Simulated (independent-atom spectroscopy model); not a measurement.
Angle-resolved photoemission from 5.7 nm Nb₂O₅ on SiO₂

Simulated: angle-resolved photoelectron peak ratio of a uniform film on a substrate, with effective attenuation lengths from TPP-2M inelastic mean free paths (nominal band gaps) corrected for elastic scattering by the single-scattering albedo, Dirac-Hartree-Slater cross sections, magic-angle geometry in the dipole approximation. Angles are from the surface normal. Film Nb₂O₅ (4.55 g/cm³) on SiO₂ (2.2 g/cm³), photon energy 1486.7 eV, peaks Nb 3p3/2 (film) and Si 2s (substrate).

Attenuation lengths: 1.91 nm for the film peak in the film, 2.21 nm for the substrate peak in the film and 3.46 nm in the substrate.

The ratio is R = R∞·[1 − exp(−d/(L_f cos θ))]/exp(−d/(L_s cos θ)), with L_f and L_s the first two lengths and R∞ = 3.011 the ratio of the bulk signals, which holds the third.

```
emission angle (°)  film/substrate ratio
                 0                  37.7
                10                  39.3
                20                  44.9
                30                  57.3
                40                  85.5
                45                   114
                50                   165
                55                   269
```
